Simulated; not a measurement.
From a trial cell to the properties of CmAs, relaxed from a wurtzite start to space group P6_3/mmc (read at 0.02 Å)

Method: PBE+U (U_eff = 4 eV on Cm 5f), scalar-relativistic; collinear spin; PAW, 420 eV, Γ-centred 6×6×6 mesh, 0.05 eV Gaussian smearing; PAW files: the program's generated set soft_2.

The start was a prototype's sites filled with these elements. The Crystallography Open Database lists the compound in space group Fm-3m (rock salt), so this is a trial structure.

The start:

```
Cm As
1.0
     4.73962    0.00000    0.00000
    -2.36981    4.10463    0.00000
     0.00000    0.00000    7.76240
Cm As
2 2
Direct
  0.66667 0.33333 0.00000
  0.33333 0.66667 0.50000
  0.66667 0.33333 0.62520
  0.33333 0.66667 0.12520
```

Moments typed, the run going on from the state of an earlier one (μB, in the order of the atoms): 7.0, 7.0, 0.0, 0.0.

The first steps of the search for zero pressure:

| run | level | k-mesh | kind | V (Å³/atom) | P (GPa) | gap on the mesh (eV) | largest moment (μB) |
| --- | --- | --- | --- | --- | --- | --- | --- |
| 1 | PBE+U | 6×6×4 | fixed cell | 37.75 | -1.9 | 1.43 | 6.83 |
| 2 | PBE+U | 6×6×4 | shape and atoms relaxed, volume fixed | 37.75 | -5.8 | metal | 6.90 |

Question: At which volume does PBE+U reach zero pressure?

Answer: 32.68 Å³/atom, about 13.4 % under the start.

The steps that followed:

| run | level | k-mesh | kind | V (Å³/atom) | P (GPa) | E − E(final) (meV/atom) | gap on the mesh (eV) | largest moment (μB) |
| --- | --- | --- | --- | --- | --- | --- | --- | --- |
| 3 | PBE+U | 6×6×4 | shape and atoms relaxed, volume fixed | 36.30 | -4.5 | – | metal | 6.89 |
| 4 | PBE+U | 6×6×4 | shape and atoms relaxed, volume fixed | 34.49 | -2.6 | – | metal | 6.86 |
| 5 | PBE+U | 6×6×4 | shape and atoms relaxed, volume fixed | 32.76 | -0.1 | – | metal | 6.83 |
| 6 | PBE+U | 6×6×6 | shape and atoms relaxed, volume fixed | 32.76 | -0.1 | 0.0 | metal | 6.83 |
| 7 | PBE+U | 6×6×6 | shape and atoms relaxed, volume fixed | 32.63 | 0.1 | 0.0 | metal | 6.83 |
| 8 | PBE+U | 6×6×6 | shape and atoms relaxed, volume fixed | 32.68 | 0.0 | 0.0 | metal | 6.83 |

The final structure (symmetry read at 0.01 Å). The structure is hexagonal, space group P6_3/mmc (No. 194). Conventional cell: a = 5.049 Å, b = 5.049 Å, c = 5.922 Å, α = 90.00°, β = 90.00°, γ = 120.00°. Cm (site symmetry -6m2) has 5 As at 2.91 to 2.96 Å as nearest neighbours. As (site symmetry -6m2) is surrounded by 5 Cm at 2.91 to 2.96 Å. (Neighbours are counted to 15 % beyond the shortest distance.)

Of 6 converged starts of the open shells, 6 reached the lowest state found. Among 7 magnetic starts the lowest energy, to 0.5 meV/atom, came from: ferromagnetic; antiferromagnetic, doubled cell, propagation vector (0, 1/2, 0); small parallel starting moments. The next state (antiferromagnetic, doubled cell, propagation vector (0, 1/2, 1/2)) lies 1.3 meV/atom higher. At the final geometry the gap, band path included, is zero (metallic) and the site spin moments are Cm 6.83; As -0.12 μB. The equation of state gives B0 = 53 GPa and B0′ = 3.8. The runs in the table took roughly 29 core-minutes.

**What lies behind the numbers.**

Formal charges Cm³⁺, As³⁻ leave Cm³⁺ with an open 5f⁷ shell. The run still finds no gap: within 0.1 eV of the Fermi level the projected states are 49 % As 4p, 48 % Cm 6d.

Hund's first rule gives Cm³⁺ with 7 f electrons 7 unpaired spins, a spin moment of 7 μB; the run has 6.83 μB on Cm (atomic spheres) and 7.06 f electrons on orthogonalised orbitals. The moment is close to the ion's, so in this run the shell is localised and nearly fully polarised.

Bader charges against formal ones: Cm +1.52 (+3), As −1.52 (−3). The cations give up 51 % of the formal charge; Bader charges stay under formal ones because the anions' density reaches into the cations' basins, the more so the higher the formal charge and the softer the anion.

Spin–orbit coupling, which matters for such heavy elements, is left out. The run wasn't fully tested for a lower electronic state. Site moments are of spin, integrated over atomic spheres.
